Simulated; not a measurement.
Theory: DFT PBE, scalar-relativistic, plane waves, PAW. All cells share a 420 eV cutoff and Γ-centred k meshes spaced at most 0.3 Å⁻¹ (0.19 for metals, 2π included).

Temperature and zero-point effects are left out. Only the structures computed here compete, so a lower one can exist. The k mesh leaves about 4 meV/atom of noise in metals. Spin–orbit coupling is left out. No run is spin-polarised.

(1) Which is lower for HOs₂, the cadmium chloride or the beta-cristobalite structure, and by how much?

Answers

(1) The cadmium chloride structure, by 1883 meV/atom. It takes 10.3 Å³/atom against 18.9.

Cost: 4 of the runs behind this (inputs of 2 to 6 atoms) took 9.1 to 63 s of wall time each, on one thread of Intel Xeon at 2.7 GHz (where recorded). Some hosts were shared, so the times are rough. The program was a development build.
